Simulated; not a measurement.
BN: one structure

```
BN
1.0
    2.31180     0.00000     0.00000
    0.00000     2.31180     0.00000
    0.00000     0.00000     2.31180
B N
1 1
Cartesian
  0.00000   0.00000   0.00000
  1.15590   1.15590   1.15590
```

Problem. Reduce this cell to its standard setting and name the space group.

Solution. Cubic, point group m-3m, Pearson symbol cP2, CsCl type structure; the primitive cell holds 2 atoms. Sites, in one of the equivalent choices of origin:

Space group Pm-3m (No. 221); a = 2.312 Å, b = 2.312 Å, c = 2.312 Å, α = 90.00°, β = 90.00°, γ = 90.00°

```csv
atom,site,symmetry,x,y,z
B,1a,m-3m,0.0000,0.0000,0.0000
N,1b,m-3m,0.5000,0.5000,0.5000
```

The structure was relaxed: r2SCAN, not spin-polarised, no dispersion term. The cell is a decorated prototype, which may or may not be a known phase. By spglib and pymatgen, symprec 0.01 Å.
